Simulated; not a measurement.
Al3GaN4 in space group P3m1 (No. 156; Pearson symbol hP8), PBEsol (plane waves, PAW). The conduction-band minimum lies at Γ, with 1 equivalent valley. Second derivatives d²E/dk² of the lowest band at one valley (eV·Å²), along Cartesian directions:

| direction | d²E/dk² |
|---|---|
| [100] | 28.61 |
| [010] | 28.61 |
| [001] | 28.21 |
| [110] | 28.61 |
| [101] | 28.41 |
| [011] | 28.41 |

Task: Find the principal effective masses, the density-of-states mass and the conductivity mass.

Result: Off-diagonal terms follow from H_xy = H[110] − (H_xx + H_yy)/2, and m*/mₑ = 7.620 eV·Å² over each eigenvalue: 0.27, 0.27, 0.27. One valley's DOS mass (m₁m₂m₃)^(1/3) = 0.27, conductivity mass 3/(Σ 1/mᵢ) = 0.27 mₑ.

Task: What effective density of states Nc follows at 300 K for parabolic valleys?

Result: Nc = 2.509e19 × 1 × (0.27)^(3/2) ≈ 3.5e18 cm⁻³.

Task: With the computed static dielectric constant 9.11 (mean of the diagonal), estimate a hydrogenic donor's binding energy and radius.

Result: E = 13.606 eV × 0.27/9.11² ≈ 44 meV; a = 0.529 Å × ε/m* ≈ 18 Å. Semilocal masses tend to be too small when the gap is underestimated.

The start of the workflow was typed in or built on a structure type; neither database checked (COD, Materials Project) lists it. Whether it is the stable phase at ambient conditions was not checked. Symmetry was held in the PBEsol relaxation; its stability against distortions is not shown here. Scalar-relativistic: spin–orbit coupling is off unless named, which matters more the heavier the elements.

Potentials: the earlier of the program's two PAW sets. The files were generated under PBE; for other functionals the program regenerates the frozen cores, and for LDA and PBEsol the local potential too.
